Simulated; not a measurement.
Problem. YOF in space group R-3m (No. 166; Y on 6c, O on 6c, F on 6c) is relaxed with HSE06 in a plane-wave PAW code. What lattice parameters of the conventional cell result?

Solution. a = 3.791 Å, c = 18.935 Å.

Problem. Give the free coordinates with the occupied sites.

Solution. In one choice of origin and axes:

```
atom  site  symmetry       x       y       z
----  ----  --------  ------  ------  ------
Y       6c        3m  0.0000  0.0000  0.2589
O       6c        3m  0.0000  0.0000  0.3784
F       6c        3m  0.0000  0.0000  0.1301
```

Problem. Is it a metal or does it have a gap at this level?

Solution. A gap of 6.65 eV.

The first step of the workflow began from a Materials Project structure, measured or hypothetical; the Crystallography Open Database files this formula in space group No. 166, but the cells were not matched. Its standing as an ambient phase is unchecked. The HSE06 relaxation kept the symmetry of its start; whether a distortion lowers the energy is not shown. No spin polarisation was allowed. The hybrid was solved on a coarse mesh, the path and, where they were found, the r²SCAN edge points; its band edges are the extreme levels among these. Spin–orbit coupling is left out wherever it is not named.

Potentials: the earlier of the program's two PAW sets. The files were generated under PBE; for other functionals the program regenerates the frozen cores, and for LDA and PBEsol the local potential too.
